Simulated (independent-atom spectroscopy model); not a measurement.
Model calculation of the refractive index n = 1 − δ + i β from Henke atomic scattering factors, independent atoms; the tables cover 30 eV to 30 keV.

The intended calculation: Cs₂InCuBr₆, density 4.692 g/cm³, photon energy 2293.2 eV.

Q: This was typed. What does the program do?

```yaml
formula: Cs2InCuBr6
density: 4.692   # g/cm3
photon_energy: 2.2932   # eV
```

A: It refuses the input: photon energy outside the tables. The energy was typed in keV where eV is read. The sound input gives δ = 1.485e-04 and β = 4.069e-05.
